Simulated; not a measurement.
In DFT-r²SCAN+D4 with PAW potentials, NiTe2 in the CdI2 type structure (P-3m1) relaxes to a = 3.847 Å, c = 5.322 Å. Ni has 6 nearest neighbours from 2.57 Å (octahedral); Te has 3 nearest neighbours from 2.57 Å (trigonal pyramidal). Against the elements it lies at -0.24 eV/atom, with no fitted shifts.

Electronic character: metallic (no gap). The magnetic state found is non-magnetic (starting moments vanished).

An equation-of-state fit gives a bulk modulus of 420 kbar. Bader charges are Ni +0.07, Te -0.04 e.

The workflow started from an entry of the Crystallography Open Database (COD). Its standing as an ambient phase is unchecked. The cell was relaxed with r²SCAN+D4 under the symmetry of its start; its stability against distortions is not shown here. The workflow began spin-polarised and lost its moments. The cell computed holds one magnetic atom, so no antiferromagnetic order was within reach. The references are the lowest solids computed at this level, not always the standard phases. Spin–orbit coupling is left out wherever it is not named.

Potentials: the later of the program's two PAW sets.
